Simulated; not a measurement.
Li (bcc (W type)), relaxed with PBEsol (plane waves, PAW): a = 3.434 Å, b = 3.434 Å, c = 3.434 Å, α = 90.00°, β = 90.00°, γ = 90.00°.

| Property | Result |
|---|---|
| B₀ by P(V) fit (GPa) | 13.7 |
| highest Γ mode of an 8-atom supercell, a zone-boundary mode of bcc (cm⁻¹) | 333 |

Task: The same phase is relaxed and computed with r²SCAN in the same code. What are the cell and these values now?

Result: a = 3.476 Å, b = 3.476 Å, c = 3.476 Å, α = 90.00°, β = 90.00°, γ = 90.00°.

- B₀ by P(V) fit (GPa): 13.1
- highest Γ mode of the 8-atom supercell, a zone-boundary mode of bcc (cm⁻¹): 332

All cells were relaxed under the symmetry of their starts (and spin orders); stability against distortions was not tested throughout.

Potentials: the earlier of the program's two PAW sets. The files were generated under PBE; for other functionals the program regenerates the frozen cores, and for LDA and PBEsol the local potential too.

The program is a plane-wave DFT code.
